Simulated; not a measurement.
Starting cell, Rb2O (anti-fluorite):

```
Rb2O
1.0
    2.38578     1.37743     3.89718
   -2.38578     1.37743     3.89718
    0.00000    -2.75486     3.89718
Rb O
2 1
Direct
  0.25001   0.25001   0.25001
  0.74999   0.74999   0.74999
  0.00000   0.00000   0.00000
```

In this cell atom 3 (O, nearest neighbour Rb at 2.922 Å; its periodic images, 4.8 Å or more away, move with it) is moved by s towards the nearest neighbour, unit vector (0.000, 0.943, -0.333); all other atoms and the cell stay fixed.

All values below come from r2SCAN (plane waves to 500 eV, PAW, scalar-relativistic). k mesh 7×7×7 (Γ-centred), Fermi-Dirac smearing 0.05 eV. F∥ is the force on the atom along that direction. Rb2O was relaxed with its symmetry unable to fall. The relaxation of Rb2O began in R-3m and ended in this group.

| s (Å) | F∥ (eV/Å) |
|---|---|
| -0.290 | 0.581 |
| -0.232 | 0.439 |
| -0.174 | 0.315 |
| -0.116 | 0.204 |
| -0.058 | 0.100 |
| 0.000 | 0.000 |
| 0.058 | -0.100 |
| 0.116 | -0.204 |
| 0.174 | -0.315 |
| 0.232 | -0.439 |
| 0.290 | -0.581 |

Question: What is the force constant k = d²E/ds² of this move at s = 0?

Answer: 1.71 eV/Å². The forces along the line at the two nearest points give (0.100 − (-0.100)) / (2·0.058) = 1.72 eV/Å²; the next pair corrects for the finite step.

(A displaced cell: forces are minus the slopes of the energy, force constants its curvatures, and phonons follow from these.)
